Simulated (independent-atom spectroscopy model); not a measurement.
Simulated ion backscattering from a thin film (Rutherford cross sections with L'Ecuyer screening, mean atomic weights, no energy loss or resonances); ideal resolution, and atoms about as light as the ion give no peak. Conditions: 1 MeV ⁴He ions, scattering angle 170°.

**Question.** Which composition gives this spectrum?

```
energy (keV)  relative intensity
         672                11.8
         779               100.0
         871                71.1
```

In this model the signal per atom, relative to the largest, is 0.166 for the peak at 672, 0.352 for the peak at 779, 1.00 for the peak at 871.

A. CaIn₆Cu₆
B. CaIn₂Cu
C. CaInCu₄
D. Ca₂In₃Cu

**Answer.** C. Assignments: 672 Ca, 779 Cu, 871 In. Intensity over signal per atom gives Ca 11.8/0.166 ≈ 71, Cu 100.0/0.352 ≈ 280, In 71.1/1.00 ≈ 71, in the ratio 1 : 4 : 1.
